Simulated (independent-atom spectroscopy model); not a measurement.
# NdMn₂Ge₂: ion backscattering

Material: NdMn₂Ge₂, density 6.851 g/cm³ (from a DFT-relaxed cell). Calculated for a thin film: kinematic factor at the mean atomic weight, Rutherford cross section in the laboratory frame with L'Ecuyer screening, area = atoms × cross section. Energy loss, isotope splitting and nuclear resonances are left out, resolution is ideal, and atoms about as light as the ion give no peak.

Conditions: 3 MeV ⁷Li ions, scattering angle 160°.

```
energy (keV)  assignment  relative intensity  kinematic factor  cross section (b/sr)
        1823          Mn                34.1            0.6076                 0.831
        2060          Ge                56.5            0.6866                  1.38
        2484          Nd               100.0            0.8279                  4.88
```
